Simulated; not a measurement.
Starting cell, TaAgO3 (space group R-3c):

```yaml
crystal:
  lattice:
    - [2.70645, 1.56257, 4.57259]
    - [-2.70645, 1.56257, 4.57259]
    - [0.00000, -3.12514, 4.57259]
  atoms:
    - { symbol: Ta, position: [0.50000, 0.50000, 0.50000] }
    - { symbol: Ta, position: [0.00000, 0.00000, 0.00000] }
    - { symbol: O, position: [0.32457, 0.17543, 0.75000] }
    - { symbol: O, position: [0.75000, 0.32457, 0.17543] }
    - { symbol: O, position: [0.17543, 0.75000, 0.32457] }
    - { symbol: O, position: [0.25000, 0.67543, 0.82457] }
    - { symbol: O, position: [0.67543, 0.82457, 0.25000] }
    - { symbol: O, position: [0.82457, 0.25000, 0.67543] }
    - { symbol: Ag, position: [0.75000, 0.75000, 0.75000] }
    - { symbol: Ag, position: [0.25000, 0.25000, 0.25000] }
```

A phonon eigenvector at Γ is frozen into this cell: atom i moves by Q times the vector below, so Q is the largest atomic displacement, in Å. The cell is held.

```
atom       x       y       z
----  ------  ------  ------
Ta1    0.000   0.000   0.203
Ta2    0.000   0.000  -0.203
O3     1.000   0.000   0.000
O4    -0.500   0.866   0.000
O5    -0.500  -0.866   0.000
O6    -0.500   0.866   0.000
O7     1.000   0.000   0.000
O8    -0.500  -0.866   0.000
```

Atoms not listed stay in place.

The numbers are results of LDA (plane waves to 420 eV, PAW, scalar-relativistic), not measurements. k mesh 8×8×8 (Γ-centred), Fermi-Dirac smearing 0.05 eV. Energies are smeared free energies. Compression counts positive. Spin-orbit coupling is left out, though Ta is heavy. TaAgO3 is run without spin polarisation. TaAgO3 was relaxed with its symmetry unable to fall. The relaxation of TaAgO3 began in R3c and ended in this group. ΔE is measured from the undisplaced structure.

| Q (Å) | P (GPa) | ΔE (meV/cell) | −dE/dQ from forces (eV/Å) |
|---|---|---|---|
| -0.280 | (withheld) | 1751 | 13.519 |
| -0.233 | 2.37 | 1186 | 10.753 |
| -0.187 | 1.45 | (withheld) | 8.266 |
| -0.140 | 0.78 | 411 | 6.002 |
| -0.093 | (withheld) | (withheld) | 3.907 |
| -0.047 | 0.08 | 45 | 1.925 |
| 0.000 | 0.00 | 0 | 0.000 |
| 0.047 | 0.08 | 45 | -1.925 |
| 0.093 | (withheld) | (withheld) | -3.907 |
| 0.140 | 0.78 | 411 | -6.002 |
| 0.187 | 1.45 | (withheld) | -8.266 |
| 0.233 | 2.37 | 1186 | -10.753 |
| 0.280 | (withheld) | 1751 | -13.519 |

Question: Complete the blanks.

Answer: 
- -0.280, P (GPa): 3.61
- -0.187, ΔE (meV/cell): 743
- -0.093, P (GPa): 0.33
- -0.093, ΔE (meV/cell): 181
- 0.093, P (GPa): 0.33
- 0.093, ΔE (meV/cell): 181
- 0.187, ΔE (meV/cell): 743
- 0.280, P (GPa): 3.61

(A displaced cell: forces are minus the slopes of the energy, force constants its curvatures, and phonons follow from these.)
